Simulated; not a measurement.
# Property card for two-dimensional V2OSeTe

V2OSeTe:
```xyz
5
Lattice="3.9129 0.0000 0.0000 0.0000 3.9129 0.0000 0.0000 0.0000 34.0000" Properties=species:S:1:pos:R:3 pbc="T T F"
O      0.0000     0.0000    17.1928
V      0.0000     1.9564    17.1393
V      1.9564     0.0000    17.1393
Te     1.9564     1.9564    15.1519
Se     1.9564     1.9564    18.8481
```
The run is spin-polarised; directions of the spins, atom by atom: 0 ↑ ↓ 0 0.
Free-standing layer in the xy plane with vacuum along z and no interaction between images.

Method: PBE in a plane-wave PAW code. Lattice and atoms are relaxed at this level; other levels are named.

**Structure**

```json
{
 "In-plane lattice": "a = 3.913 Å",
 "distance_between_the_outermost_nuclei": "3.70 Å"
}
```

**Electronic structure**

```json
{
  "electronic_character": "metallic",
  "work_function": "5.25 from the upper, 4.68 eV from the lower vacuum level",
  "step_of_the_vacuum_level_across_the_layer": "0.57 eV"
}
```

**Magnetism**

```json
{
  "magnetic_order": "antiferromagnetic",
  "net_moment": "0.00 μB per atom"
}
```

Space group P4mm (V2Se2O-type). The layer was typed in or built on a layer type; whether it exists free-standing was not checked. The cell was relaxed with PBE under the symmetry of its start, as lowered by the spin order; its stability against distortions is not shown here. Magnetic state: antiferromagnetic, chosen from 3 collinear starts compared on coarse meshes (ties went to the first, and starts can fall back to one state), not a proven ground state. No Hubbard U is applied. The compound may be a true metal, but semilocal functionals without U, or a wrong spin order, can also close a gap. Spin–orbit coupling is left out wherever it is not named.

Potentials: the later of the program's two PAW sets.
